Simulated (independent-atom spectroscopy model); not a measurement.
## Angle-resolved photoemission from 0.34 nm CaF₂ on SrTiO₃

Model calculation of the angle-resolved photoelectron peak ratio of a uniform film on a substrate, with effective attenuation lengths from TPP-2M inelastic mean free paths (nominal band gaps) corrected for elastic scattering by the single-scattering albedo, Dirac-Hartree-Slater cross sections, magic-angle geometry in the dipole approximation. Angles are from the surface normal. Film CaF₂ (2.93 g/cm³) on SrTiO₃ (5.12 g/cm³), photon energy 1486.7 eV, peaks F 1s (film) and O 1s (substrate).

Attenuation lengths: 2.15 nm for the film peak in the film, 2.50 nm for the substrate peak in the film and 1.58 nm in the substrate.

The ratio is R = R∞·[1 − exp(−d/(L_f cos θ))]/exp(−d/(L_s cos θ)), with L_f and L_s the first two lengths and R∞ = 1.853 the ratio of the bulk signals, which holds the third.

```tsv
emission angle (°)	film/substrate ratio
0	0.310
10	0.315
20	0.331
30	0.361
40	0.412
45	0.449
50	0.499
55	0.565
```
